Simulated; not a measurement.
NiC, settings compared

Input:

```yaml
crystal:
  lattice:
    - [3.199479, 0.0, 0.0]
    - [0.0, 3.199479, 0.0]
    - [0.0, 0.0, 3.199479]
  atoms:
    - { symbol: Ni, position: [0.0, 0.0, 0.0] }
    - { symbol: C, position: [0.5, 0.5, 0.5] }
  symmetry: { tolerance: 0.0003 }
kpoints:
  mp_grid: { grid: [6, 6, 6], shift: [0, 0, 0] }
magnetization:
  spin_polarized: false
scf:
  occupations: { method: gaussian, width: 0.1037 }
hamiltonian:
  pseudopotentials: { kind: paw }
  xc: pbe
basis:
  ecutwfc: 420
output:
  forces: true
  stress: true
  eigenvalues: true
```

Run with:

```bash
dft run input.yaml --threads 1 --pin off --max-ram 2560MiB --backend cpu --events-out ev --progress --plain --runs-dir out
```

Origin of the cell: a known structure type with other elements, at an estimated volume, so it need not be a known compound.

Output of this run (shortened):

```
SCF iter   1: F=—  HF=-6084.380211 eV  Δρ=3.47e-3  dr2=1.79e-3
SCF iter   2: F=—  HF=-6084.380302 eV  Δρ=1.20e-3  dr2=1.53e-4
SCF iter   3: F=—  HF=-6084.380413 eV  Δρ=3.61e-4  dr2=3.22e-5
SCF iter   4: F=—  HF=-6084.380409 eV  Δρ=5.29e-5  dr2=9.99e-7
SCF iter   5: F=-6084.380409 eV  HF=-6084.380409 eV  Δρ=1.88e-5  dr2=8.47e-8
SCF iter   6: F=-6084.380409 eV  HF=-6084.380409 eV  Δρ=1.81e-6  dr2=5.57e-10
SCF 1 converged in 6 iterations: F = -6084.380409 eV  dr2 = 5.57e-10
SCF converged after 6 iterations
Free energy (F): -6084.380409 eV
Harris-Foulkes:  -6084.380409 eV  (|F-HF|=4.84e-10)
Internal energy: -6084.355448 eV  (E = F + TS)
E sigma→0 (E₀):  -6084.367928 eV
Entropy (-TS):   -0.024962 eV (-12.481 meV/atom)
Fermi energy:    5.751700 eV
--- Per-component energies (eV) ---
  E_band       = -483.900819
  E_kinetic    = 346.355800
  E_local      = -4828.499505  (includes V_loc(G=0)·N_el)
  E_nonlocal   = 674.669651
  E_hartree    = 2011.908288
  E_xc         = -122.573225
  E_vxc        = -154.974731  (∫ρ·V_xc dr)
  E_paw        = -1735.521205  (= ΣΔE_a)
  E_vpaw       = -545.267176  (= ΣTr[D̂ρ^β])
  E_aug_tail   = 0.000488  (compensation charges beyond the density's cutoff)
  E_ewald      = -2430.695739
  E_smearing   = -0.024962  (= −TS)
  Σ components = -6084.380409   (vs F -6084.380409, Δ=0.00e0)
--- Forces (eV/Å), atoms counted from 1 ---
  atom   1  Ni    -0.000000     0.000000     0.000000
  atom   2  C      0.000000    -0.000000     0.000000
  max |Σ_I F_I| component: 0.0 eV/Å
--- Stress (GPa, compression-positive) ---
      -33.241393       0.000000       0.000000
       -0.000000     -33.241393       0.000000
        0.000000       0.000000     -33.241393
  P = ⅓ Tr σ = -33.2414 GPa (-332.414 kbar)
```

The same input was run again with these changes:

1. `basis.ecutwfc` 420 → "600 eV"
2. `basis.ecutwfc` 420 → "450 eV"; `hamiltonian.hubbard` default → { sites: [{ species: Ni, l: d, u_eff: 5.0 }], double_counting: fll }
3. `hamiltonian.pseudopotentials` { kind: paw } → { kind: nc }
4. `basis.ENCUT` default → 60; `scf.max_iter` default → 60

```csv
run,end,SCF iterations,P (GPa),max force component (eV/Å),moment (μB),ΔE(σ→0) (meV/atom)
base,converged,6,-33.24,0.000,–,0
1,converged,6,-33.25,0.000,–,-2.15
2,converged,16,-31.43,0.000,–,–
3,converged,16,-44.90,0.000,–,–
4,input refused,0,–,–,–,–
```

Energies are compared only where functional, datasets, charge and starting cell are the same.

Caveats of the base run: no spin polarisation, so a magnetic state may lie lower; the given cell is far from equilibrium, with atoms too close or a volume far off; the k mesh is coarse if the cell is a metal.

Run 3: the cutoff lies below the datasets' advice.

The base run ran for 0.74 s on 1 thread of Intel(R) Xeon(R) Platinum 8375C CPU @ 2.90GHz (Ice Lake), on a shared host, peak memory 0.34 GiB, from the program's own first density.
